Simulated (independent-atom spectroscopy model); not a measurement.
Calculated thin-foil intensities (RBEB ionisation, xraylib yields and rates) for an ideal detector. Only a fixed set of main lines is modelled (Kα, Kβ; from Sc Lℓ, Lη, Lα, Lβ1-4,6,15, Lγ1-3; from Gd Mα and Mβ, which are rough), and Siegbahn partners within 80 eV are merged at their weighted mean. Lines under 0.5 % are left out. Conditions: 60 keV beam, spectrum up to 40 keV.

**Question.** Which composition gives this spectrum?

```tsv
energy (keV)	relative intensity
1.291	34.6
1.328	13.1
1.740	88.0
1.836	2.4
2.503	3.7
2.660	1.1
2.838	100.0
2.990	37.0
3.062	8.5
3.087	0.69
3.172	8.1
3.329	3.1
3.553	1.5
5.743	1.6
6.491	39.0
7.204	3.2
7.248	16.7
7.370	4.4
7.636	6.6
8.426	2.9
8.737	1.8
21.020	6.2
21.177	11.7
23.809	3.2
24.299	0.53
```

In this model the signal per atom, relative to the largest, is 0.780 for the peak at 6.491, 0.880 for the peak at 1.740, 1.00 for the peak at 2.838.

A. Dy₂Si₃Pd
B. DySi₂Pd₂
C. Dy₃Si₆Pd₂₀
D. DySiPd₂

**Answer.** B. Assignments: 1.291 Dy Mα1,2, 1.328 Dy Mβ, 1.740 Si Kα1,2, 1.836 Si Kβ1,3, 2.503 Pd Lℓ, 2.660 Pd Lη, 2.838 Pd Lα1,2, 2.990 Pd Lβ1, 3.062 Pd Lβ3,4, 3.087 Pd Lβ6, 3.172 Pd Lβ2,15, 3.329 Pd Lγ1, 3.553 Pd Lγ2,3, 5.743 Dy Lℓ, 6.491 Dy Lα1,2, 7.204 Dy Lβ4, 7.248 Dy Lβ1, 7.370 Dy Lβ3, 7.636 Dy Lβ2,15, 8.426 Dy Lγ1, 8.737 Dy Lγ2,3, 21.020 Pd Kα2, 21.177 Pd Kα1, 23.809 Pd Kβ1,3, 24.299 Pd Kβ2. Intensity over signal per atom gives Dy 39.0/0.780 ≈ 50, Si 88.0/0.880 ≈ 100, Pd 100.0/1.00 ≈ 100, in the ratio 1 : 2 : 2.
